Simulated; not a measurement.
CaGaGeH (space group P3m1)

```xyz
4
Lattice="4.1018 0.0000 0.0000 -2.0509 3.5522 0.0000 0.0000 0.0000 4.6546" Properties=species:S:1:pos:R:3 pbc="T T T"
Ca     0.0000     2.3682     4.6406
Ga     0.0000     0.0000     2.6190
Ge     2.0509     1.1841     1.9716
H      0.0000     0.0000     4.3547
```

Scan: atom 3 (Ge, nearest neighbour Ga at 2.455 Å; its periodic images, 4.1 Å or more away, move with it) is displaced along Cartesian x, direction (1.000, 0.000, 0.000) in Cartesian axes, by s. The other atoms stay.

The numbers are results of PBEsol (plane waves to 420 eV, PAW, scalar-relativistic), not measurements. k mesh 8×8×6 (Γ-centred), Fermi-Dirac smearing 0.05 eV. As the smearing reaches across the gap at some points, energies and forces of such displacements shift with the k mesh and the smearing. F∥ is the force on the atom along that direction. CaGaGeH was relaxed with its symmetry unable to fall.

```
s (Å)   F∥ (eV/Å)
------  ---------
-0.490      5.503
-0.392      4.184
-0.294      3.018
-0.196      1.954
-0.098      0.961
0.000       0.000
0.098      -0.961
0.196      -1.954
0.294      -3.018
0.392      -4.184
0.490      -5.503
```

Question: What is the force constant k = d²E/ds² of this move at s = 0?

Answer: 9.76 eV/Å². The forces along the line at the two nearest points give (0.961 − (-0.961)) / (2·0.098) = 9.81 eV/Å²; the next pair corrects for the finite step.

(For displaced atoms, the force is minus the slope of the energy, and its curvature is a force constant, which sets phonon frequencies.)
